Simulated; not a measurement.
# RaGe in the CsCl-type structure

Level of theory: DFT, r²SCAN, scalar-relativistic, no spin polarisation; plane waves to 600 eV with PAW datasets, 8×8×8 k-mesh, Gaussian smearing of 0.05 eV. The datasets are the program's generated set soft_2.

```yaml
crystal:
  lattice:
    - [4.16570, 0.00000, 0.00000]
    - [0.00000, 4.16570, 0.00000]
    - [0.00000, 0.00000, 4.16570]
  atoms:
    - { symbol: Ra, position: [0.00000, 0.00000, 0.00000] }
    - { symbol: Ge, position: [0.50000, 0.50000, 0.50000] }
```

The start was a prototype's sites filled with these elements, not a measured cell.

The cell has space group Pm-3m (read at 0.01 Å). In it the stress is -0.03, -0.03, -0.03, 0.00, 0.00, 0.00 GPa and the largest force component 0.000 eV/Å. Each change below starts from this cell, without further relaxation. Stress is in GPa, positive in compression, in the order xx, yy, zz, yz, xz, xy; energies are counted from the cell above and are free energies with the smearing's entropy, which match forces and stress in a metal.

Question: What happens when atom 2 (Ge) is moved by 0.20 Å along y?

Answer: The energy changes by 39.7 meV per cell, and the force on it along the shift is -0.398 eV/Å (−F/u = 1.99 eV/Å²). Stress: 0.26, 0.16, 0.26, 0.00, 0.00, 0.00.
| atom | Fx (eV/Å) | Fy | Fz |
| --- | --- | --- | --- |
| Ra1 | 0.000 | 0.398 | 0.000 |
| Ge2 | 0.000 | -0.398 | 0.000 |
In a harmonic crystal the energy would rise by −½F·u = ½ × 1.99 × 0.20² eV = 39.8 meV, which matches.

Question: What stress follows from an engineering strain of -2 % in xz, atoms carried along?

Answer: -0.01, -0.02, -0.01, 0.00, 0.51, 0.00 GPa; the energy changes by 2.3 meV per cell.
The change of the stress over the strain gives a clamped-atom stiffness of about 26 GPa for this component.
In a harmonic crystal the energy would rise by V(½Cε² − σ₀ε), with σ₀ the stress of the unstrained cell, = 2.3 meV, which matches.

Question: All atoms and the cell are disturbed at random:
```xyz
2
Lattice="4.1250 -0.0104 0.0094 -0.0104 4.1259 0.0233 0.0094 0.0233 4.1731" Properties=species:S:1:pos:R:3 pbc="T T T"
Ra   -0.0715   -0.0030    0.0239
Ge    2.1335    2.0725    2.0790
```
Give the energy change, the stress and the forces.

Answer: 27.5 meV per cell; stress 0.64, 0.68, 0.72, -0.32, -0.23, 0.16 GPa.
| atom | Fx (eV/Å) | Fy | Fz |
| --- | --- | --- | --- |
| Ra1 | 0.307 | 0.025 | -0.112 |
| Ge2 | -0.308 | -0.025 | 0.112 |

For elements this heavy, spin–orbit coupling would shift levels and gaps; it isn't included here.

Time and hardware: 4 timed runs behind this (r2SCAN single point; inputs of 2 atoms) took 26 to 64 s of wall time each, on 2 threads (processor not recorded). The program was a development build.
